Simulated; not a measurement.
A run. Input:

Input:
```yaml
crystal:
  lattice:
    - [3.7846557586, 0.0, 0.0]
    - [0.0, 3.7846557586, 0.0]
    - [0.0, 0.0, 3.7846557586]
  atoms:
    - { symbol: Y, position: [0.5, 0.5, 0.5] }
    - { symbol: Tl, position: [0.0, 0.0, 0.0] }
kpoints:
  mp_grid: { grid: [11, 11, 11] }
hamiltonian:
  xc: r2scan
  pseudopotentials: { kind: paw }
scf:
  occupations: { method: gaussian, width: 0.1 }
relax:
  f_tol: 0.01
  max_steps: 60
  cell: { stress_tol: 0.008 }
output: { eigenvalues: true }
```

Output (shortened):

```
Pseudopotential: Y, paw, valence charge 11
Pseudopotential: Tl, paw, valence charge 13
Functional definition: r2SCAN
Crystal: 2 atoms, lattice volume = 54.210 Å³
Basis set: ecut = 500 eV, 1357 PW (Γ), exchange–correlation on 120×120×120 points (64 copies of the dense FFT grid, shifted against one another)
Bands: 16, of which v1, the nominal top of the filled ones, is band 12 counted from 1 (11 counted from 0)
Symmetry: 48 space group operations
Space group: Pm-3m (ITA 221), of the structure as read, at distance tolerance 3.8e-5 Å
k-points: 56 of 1331
SCF iter   1: F=—  HF=-15319.228792 eV  |F-HF|=—  |Δ(HF+E_count)|=         —  Δρ=7.41e-3  dr2=3.01e-2  dr2_τ=1.74e-2  ethr=1.77e-3  ⟨swp⟩=5.4  Hψ=4238  notcnv=0
preconditioner: auto → Kerker (q_TF=auto, 2.382 Å⁻¹)
SCF iter   2: F=—  HF=-15319.256389 eV  |F-HF|=—  |Δ(HF+E_count)|=   2.76e-2  Δρ=3.67e-3  dr2=9.91e-3  dr2_τ=4.04e-4  ethr=1.25e-4  ⟨swp⟩=2.3  Hψ=2020  notcnv=0
SCF iter   3: F=—  HF=-15319.254967 eV  |F-HF|=—  |Δ(HF+E_count)|=   1.42e-3  Δρ=7.64e-4  dr2=5.63e-4  dr2_τ=4.59e-5  ethr=4.13e-5  ⟨swp⟩=2.0  Hψ=1336  notcnv=0
SCF iter   4: F=—  HF=-15319.255065 eV  |F-HF|=—  |Δ(HF+E_count)|=   9.76e-5  Δρ=2.61e-4  dr2=6.80e-5  dr2_τ=4.05e-7  ethr=2.35e-6  ⟨swp⟩=2.8  Hψ=1468  notcnv=0
SCF iter   5: F=—  HF=-15319.255073 eV  |F-HF|=—  |Δ(HF+E_count)|=   7.99e-6  Δρ=2.69e-5  dr2=1.55e-7  dr2_τ=1.06e-7  ethr=2.83e-7  ⟨swp⟩=2.3  Hψ=1217  notcnv=0
SCF iter   6: F=—  HF=-15319.255074 eV  |F-HF|=—  |Δ(HF+E_count)|=   7.70e-7  Δρ=1.42e-5  dr2=1.71e-7  dr2_τ=7.55e-9  ethr=4.17e-10  ⟨swp⟩=5.5  Hψ=4078  notcnv=0
SCF iter   7: F=-15319.255074 eV  HF=-15319.255074 eV  |F-HF|=4.18e-9  |Δ(HF+E_count)|=   7.33e-8  Δρ=2.92e-6  dr2=4.29e-9  dr2_τ=1.76e-10  ethr=4.17e-10  ⟨swp⟩=2.6  Hψ=3233  notcnv=0
SCF 1 converged in 7 iterations: F = -15319.255074 eV  dr2 = 4.29e-9
relax step   1: F+E_penalty+E_count = -15319.25507372 eV  Δ(F+E_penalty+E_count) = +0.000e0 eV  max|allowed force component| = 0.0 eV/Å  Δτ_max = 0.0000 Å  P = -0.353 GPa  Ω = 54.210 Å³  (7 SCF iters, dr2 threshold 1.00e-7 eV, accepted)
Crystal: 2 atoms, lattice volume = 53.761 Å³
iter 1 solved again at ethr=1.13e-6 eV; its pass at ethr=3.10e-3 eV (dr2=2.72e-4 eV) is discarded
SCF iter   1: F=—  HF=-15319.253145 eV  |F-HF|=—  |Δ(HF+E_count)|=         —  Δρ=4.49e-4  dr2=2.71e-4  dr2_τ=1.01e-3  ethr=1.13e-6  ⟨swp⟩=2.0  Hψ=5421  notcnv=0
preconditioner: auto → Kerker (q_TF=auto, 2.385 Å⁻¹)
SCF iter   2: F=—  HF=-15319.255427 eV  |F-HF|=—  |Δ(HF+E_count)|=   2.28e-3  Δρ=2.77e-4  dr2=1.02e-4  dr2_τ=2.03e-6  ethr=1.13e-6  ⟨swp⟩=2.0  Hψ=1573  notcnv=0
SCF iter   3: F=—  HF=-15319.255401 eV  |F-HF|=—  |Δ(HF+E_count)|=   2.62e-5  Δρ=5.94e-5  dr2=1.80e-6  dr2_τ=1.47e-6  ethr=4.23e-7  ⟨swp⟩=2.8  Hψ=1386  notcnv=0
SCF iter   4: F=—  HF=-15319.255402 eV  |F-HF|=—  |Δ(HF+E_count)|=   9.31e-7  Δρ=2.61e-5  dr2=3.16e-7  dr2_τ=4.14e-8  ethr=8.33e-10  ⟨swp⟩=5.7  Hψ=4140  notcnv=0
SCF iter   5: F=-15319.255402 eV  HF=-15319.255402 eV  |F-HF|=1.10e-8  |Δ(HF+E_count)|=   8.23e-8  Δρ=6.16e-6  dr2=1.29e-8  dr2_τ=1.55e-9  ethr=8.33e-10  ⟨swp⟩=4.1  Hψ=3210  notcnv=0
SCF 2 converged in 5 iterations: F = -15319.255402 eV  dr2 = 1.29e-8
relax step   2: F+E_penalty+E_count = -15319.25540205 eV  Δ(F+E_penalty+E_count) = -3.283e-4 eV  max|allowed force component| = 0.0 eV/Å  Δτ_max = 0.0000 Å  P = +0.153 GPa  Ω = 53.761 Å³  energy of the carried Pulay correction = +4.148e-5 eV  (5 SCF iters, …
Crystal: 2 atoms, lattice volume = 53.896 Å³
iter 1 solved again at ethr=1.01e-7 eV; its pass at ethr=3.10e-3 eV (dr2=2.43e-5 eV) is discarded
SCF iter   1: F=—  HF=-15319.255243 eV  |F-HF|=—  |Δ(HF+E_count)|=         —  Δρ=1.36e-4  dr2=2.45e-5  dr2_τ=9.22e-5  ethr=1.01e-7  ⟨swp⟩=2.0  Hψ=5424  notcnv=0
preconditioner: auto → Kerker (q_TF=auto, 2.384 Å⁻¹)
SCF iter   2: F=—  HF=-15319.255455 eV  |F-HF|=—  |Δ(HF+E_count)|=   2.12e-4  Δρ=8.48e-5  dr2=9.40e-6  dr2_τ=1.89e-7  ethr=1.01e-7  ⟨swp⟩=2.0  Hψ=1573  notcnv=0
SCF iter   3: F=—  HF=-15319.255453 eV  |F-HF|=—  |Δ(HF+E_count)|=   2.65e-6  Δρ=1.79e-5  dr2=1.69e-7  dr2_τ=1.59e-7  ethr=3.92e-8  ⟨swp⟩=2.7  Hψ=1360  notcnv=0
SCF iter   4: F=-15319.255453 eV  HF=-15319.255453 eV  |F-HF|=1.85e-9  |Δ(HF+E_count)|=   8.24e-8  Δρ=8.06e-6  dr2=3.04e-8  dr2_τ=3.78e-9  ethr=2.43e-10  ⟨swp⟩=5.0  Hψ=4005  notcnv=0
SCF 3 converged in 4 iterations: F = -15319.255453 eV  dr2 = 3.04e-8
relax step   3: F+E_penalty+E_count = -15319.25545286 eV  Δ(F+E_penalty+E_count) = -5.080e-5 eV  max|allowed force component| = 0.0 eV/Å  Δτ_max = 0.0000 Å  P = -0.002 GPa  Ω = 53.896 Å³  energy of the carried Pulay correction = +2.899e-5 eV  (4 SCF iters, …
Crystal: 2 atoms, lattice volume = 53.896 Å³
iter 1 solved again at ethr=4.28e-8 eV; its pass at ethr=3.10e-3 eV (dr2=1.03e-5 eV) is discarded
SCF iter   1: F=—  HF=-15319.255425 eV  |F-HF|=—  |Δ(HF+E_count)|=         —  Δρ=9.41e-6  dr2=2.99e-8  dr2_τ=2.07e-8  ethr=4.28e-8  ⟨swp⟩=3.0  Hψ=6829  notcnv=0
preconditioner: auto → Kerker (q_TF=auto, 2.384 Å⁻¹)
SCF iter   2: F=—  HF=-15319.255428 eV  |F-HF|=—  |Δ(HF+E_count)|=   2.84e-6  Δρ=5.61e-6  dr2=1.19e-8  dr2_τ=2.46e-9  ethr=1.24e-10  ⟨swp⟩=2.3  Hψ=1520  notcnv=0
SCF iter   3: F=—  HF=-15319.255428 eV  |F-HF|=—  |Δ(HF+E_count)|=   4.99e-9  Δρ=1.03e-6  dr2=3.82e-10  dr2_τ=7.86e-11  ethr=4.97e-11  ⟨swp⟩=2.0  Hψ=1573  notcnv=0
SCF iter   4: F=—  HF=-15319.255428 eV  |F-HF|=—  |Δ(HF+E_count)|=  3.78e-10  Δρ=2.92e-7  dr2=5.70e-11  dr2_τ=1.72e-11  ethr=1.59e-12  ⟨swp⟩=2.0  Hψ=1348  notcnv=0
SCF iter   5: F=—  HF=-15319.255428 eV  |F-HF|=—  |Δ(HF+E_count)|=  3.46e-11  Δρ=7.88e-8  dr2=2.21e-12  dr2_τ=3.29e-13  ethr=2.38e-13 (applied; sched 1.00e-12)  ⟨swp⟩=2.0  Hψ=1349  notcnv=0
SCF iter   6: F=—  HF=-15319.255428 eV  |F-HF|=—  |Δ(HF+E_count)|=  1.82e-12  Δρ=2.92e-8  dr2=5.24e-13  dr2_τ=2.14e-14  ethr=1.00e-12  ⟨swp⟩=5.0  Hψ=3304  notcnv=0
SCF iter   7: F=-15319.255428 eV  HF=-15319.255428 eV  |F-HF|=3.64e-12  |Δ(HF+E_count)|=  1.82e-12  Δρ=1.05e-8  dr2=9.68e-14  dr2_τ=5.16e-15  ethr=1.00e-12  ⟨swp⟩=4.0  Hψ=3001  notcnv=0
SCF 4 converged in 7 iterations: F = -15319.255428 eV  dr2 = 9.68e-14
relax step   4: F+E_penalty+E_count = -15319.25542817 eV  Δ(F+E_penalty+E_count) = +2.469e-5 eV  max|allowed force component| = 0.0 eV/Å  Δτ_max = 0.0000 Å  P = -0.002 GPa  Ω = 53.896 Å³  stress off target by 2.15e-3 GPa  SCF on the basis re-selected at this …
basis re-selected at this cell: Δ(F+E_penalty+E_count) = +2.469e-5 eV, ΔP =  0.000 GPa vs the last step
the relaxation is at rest under the 48 symmetry operations that the run kept from its start: a minimum is not shown …
SCF converged after 7 iterations
Free energy (F): -15319.255428 eV
Harris-Foulkes:  -15319.255428 eV  (|F-HF|=3.64e-12)
Internal energy: -15319.249670 eV  (E = F + TS)
E sigma→0 (E₀):  -15319.252549 eV
Entropy (-TS):   -0.005759 eV (-2.879 meV/atom)
Fermi energy:    11.915980 eV
--- Per-component energies (eV) ---
  E_band       = -91.658813
  E_kinetic    = 641.496123
  E_local      = -1388.370637  (includes V_loc(G=0)·N_el)
  E_nonlocal   = 365.772631
  E_hartree    = 488.550087
  E_xc         = -386.368635
  E_vxc        = -379.268667  (∫ρ·V_xc dr)
  E_paw        = -13035.717747  (= ΣΔE_a)
  E_vpaw       = -332.855391  (= ΣTr[D̂ρ^β])
  E_aug_tail   = 0.000020  (compensation charges beyond the density's cutoff)
  E_vtau       = 24.466930  (kinetic-family band-sum trace: ∫τ·v_τ [+ j·A + Jᵃ·Aᵃ] dr)
  E_ewald      = -2005.497317
  E_core_change = 0.885808  (= ΣΔE_core)
  E_smearing   = -0.005759  (= −TS)
  E_closure    =  0.000000  (closes the sum)
  Σ components = -15319.255428   (vs F -15319.255428, Δ=0.00e0)
  [band-id]    e_kinetic+e_local+e_nonlocal+2·e_hartree+e_vxc+e_vpaw+e_augmentation_tail+e_vtau = -91.658819   (vs E_band -91.658813, Δ=-6.24e-6)
--- Forces (eV/Å), atoms counted from 1 ---
  atom   1  Y      0.00000000     0.00000000     0.00000000
  atom   2  Tl     0.00000000     0.00000000     0.00000000
  max |Σ_I F_I| component: 0.0 eV/Å
--- Stress (GPa, compression-positive) ---
       -0.002149       0.000000       0.000000
        0.000000      -0.002149       0.000000
        0.000000       0.000000      -0.002149
  P = ⅓ Tr σ = -0.0021 GPa (-0.021 kbar)
--- Band table (eV; the first three rows and the last of 56) ---
  k-point 0: bands = ["-32.9257", "-12.1779", "-12.1779", "-12.1779", "-0.4144", "-0.4144", "-0.1613", "-0.1613", "-0.1613", "2.3800", "11.7819", "11.7819", "14.9608", "14.9608", "14.9608", "15.5578"]
  k-point 1: bands = ["-32.9247", "-12.1954", "-12.1768", "-12.1768", "-0.4110", "-0.3914", "-0.1663", "-0.1663", "-0.1597", "2.4866", "11.6267", "11.7949", "14.3867", "14.3867", "14.5064", "15.5500"]
  k-point 2: bands = ["-32.9220", "-12.2420", "-12.1737", "-12.1737", "-0.4017", "-0.3304", "-0.1795", "-0.1795", "-0.1555", "2.8003", "10.9245", "11.8308", "13.7060", "13.7060", "14.2298", "15.5291"]
  k-point 55: bands = ["-32.8902", "-12.3322", "-12.3322", "-12.3321", "-0.3194", "-0.3120", "-0.3120", "0.0641", "0.0641", "6.9692", "9.2752", "9.2752", "9.6692", "15.6864", "15.6864", "15.7771"]
--- Relaxed structure (3 steps of the walk, 3 accepted, 1 SCFs on fresh bases) ---
  F+E_penalty+E_count = -15319.25542817 eV   max|allowed force component| = 0.0 eV/Å   (the final SCF, on the basis selected at the relaxed cell)
  cell:  # Å, volume = 53.8960 Å³
    - [3.7773359817549585, 0.0, 0.0]
    - [0.0, 3.7773359817549585, 0.0]
    - [0.0, 0.0, 3.7773359817549585]
  atoms:
    - { symbol: Y, position: [0.49999999999999994, 0.49999999999999994, 0.49999999999999994] }
    - { symbol: Tl, position: [0.0, 0.0, 0.0] }
```

Cost: very roughly 30 core-seconds on shared cores.

The workflow started from a Materials Project entry (that database holds measured and hypothetical structures alike); the Crystallography Open Database files this formula in space group No. 221, but the cells were not matched. Its standing as an ambient phase is unchecked. The cell was relaxed with r²SCAN under the symmetry of its start; its stability against distortions is not shown here. No spin polarisation was allowed. Scalar-relativistic: spin–orbit coupling is off unless named, which matters more the heavier the elements.

Potentials: the later of the program's two PAW sets.

The program is a plane-wave DFT code.
